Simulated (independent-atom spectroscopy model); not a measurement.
Model calculation of the refractive index n = 1 − δ + i β from Henke atomic scattering factors, independent atoms; the tables cover 30 eV to 30 keV.

The intended calculation: Nd₃Bi₄Au₃, density 11.381 g/cm³, photon energy 6930.3 eV.

Question: The run returned δ = 3.697e-06 and β = 6.019e-07. What was wrong with the input?

Answer: The density was typed ten times too small, and δ and β scale with it. The sound input gives δ = 3.697e-05 and β = 6.019e-06. The typed input was:

```yaml
formula: Nd3Bi4Au3
density: 1.1381   # g/cm3
photon_energy: 6930.3   # eV
```
